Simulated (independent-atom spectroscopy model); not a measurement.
**X-ray reflectivity of WSe₂ / B₄C / Rh / WS₂ / GaAs**

Model calculation of the specular X-ray reflectivity by Parratt recursion with Névot-Croce roughness and Henke factors; no beam divergence or background; θ is the grazing angle of incidence, not 2θ. Photon energy 17479.3 eV; layers from the top.

| layer | density (g/cm³) | thickness (nm) | roughness of its top (nm) |
| --- | --- | --- | --- |
| WSe₂ | 8.44 | 2.84 | 0.45 |
| B₄C | 2.21 | 12.2 | 0.79 |
| Rh | 11.11 | 9.42 | 0.45 |
| WS₂ | 7.37 | 16.3 | 0.54 |
| GaAs | 5.32 | substrate | 0.92 |

```
θ (°)  log₁₀ R
 0.06    -0.03
 0.07    -0.04
 0.08    -0.04
 0.09    -0.05
  0.1    -0.07
 0.11    -0.09
 0.12    -0.12
 0.13    -0.18
 0.14    -0.16
 0.15    -0.04
 0.16    -0.04
 0.17    -0.06
 0.18    -0.10
 0.19    -0.18
  0.2    -0.29
 0.21    -0.49
 0.22    -0.82
 0.23    -0.95
 0.24    -0.90
 0.25    -0.89
 0.26    -0.90
 0.27    -0.97
 0.28    -1.14
 0.29    -1.38
  0.3    -1.48
 0.31    -1.45
 0.32    -1.49
 0.33    -1.70
 0.34    -2.12
 0.35    -2.96
 0.36    -3.56
 0.37    -2.52
 0.38    -2.07
 0.39    -1.83
  0.4    -1.73
 0.41    -1.75
 0.42    -1.87
 0.43    -2.07
 0.44    -2.29
 0.45    -2.48
 0.46    -2.67
 0.47    -2.93
 0.48    -3.24
 0.49    -3.46
  0.5    -3.65
 0.51    -3.68
 0.52    -3.27
 0.53    -2.88
 0.54    -2.66
 0.55    -2.57
 0.56    -2.58
 0.57    -2.68
 0.58    -2.84
 0.59    -3.07
  0.6    -3.41
 0.61    -3.96
 0.62    -4.49
 0.63    -4.01
 0.64    -3.71
 0.65    -3.61
```

The reflectivity stays below one half from 0.21° on. Away from its ends the grid shows 6 minima deeper than 0.02 in log₁₀ R, and log₁₀ R is -3.6 at 0.65°.
